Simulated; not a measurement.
HfN4Si2:
```xyz
7
Lattice="3.0229 0.0000 0.0000 -1.5114 2.6179 0.0000 0.0000 0.0000 40.0000" Properties=species:S:1:pos:R:3 pbc="T T F"
N      0.0000     1.7453    16.5821
Si     1.5114     0.8726    17.0478
N      1.5114     0.8726    18.7859
Hf     0.0000     0.0000    20.0000
N      0.0000     1.7453    21.2141
Si     0.0000     1.7453    22.9522
N      1.5114     0.8726    23.4179
```
Free-standing layer in the xy plane with vacuum along z and no interaction between images.

In-plane strain on the r²SCAN+D4-relaxed layer, atoms relaxed; r²SCAN+D4 in a plane-wave PAW code. Band edges on the k-mesh, from the upper vacuum level. Strained cells keep their symmetry and size, so buckling under compression is not allowed; words on stability below refer to the unstrained layer.

| strain x / y (%) | ΔE (meV/atom) | tension xx (N/m) | tension yy (N/m) | thickness (Å) | VBM (eV) | CBM (eV) |
|---|---|---|---|---|---|---|
| -4 / -4 | 75.3 | -29.01 | -29.01 | 6.98 | -6.27 | -5.37 |
| -2 / -2 | 18.0 | -13.32 | -13.32 | 6.91 | -6.38 | -5.14 |
| -1 / 0 | 1.7 | -4.99 | -1.27 | 6.85 | -6.45 | -5.03 |
| 0 / 0 | 0.0 | 0.01 | 0.01 | 6.84 | -6.51 | -5.00 |
| 1 / 0 | 1.7 | 4.71 | 1.24 | 6.82 | -6.52 | -4.98 |
| 2 / 2 | 16.5 | 11.16 | 11.16 | 6.77 | -6.65 | -4.93 |
| 4 / 4 | 62.8 | 20.35 | 20.35 | 6.70 | -6.79 | -4.91 |

Space group P-3m1 (MA2Z4 (octahedral core, outer Z over the far inner Z)-type). The layer was typed in or built on a layer type; whether it exists free-standing was not checked. Symmetry was held in the r²SCAN+D4 relaxation; its stability against distortions is not shown here. No spin polarisation was allowed. Scalar-relativistic: spin–orbit coupling is off unless named, which matters more the heavier the elements.

Potentials: the later of the program's two PAW sets.

Edges and masses are those of Kohn–Sham bands, whose gap is no quasiparticle gap.
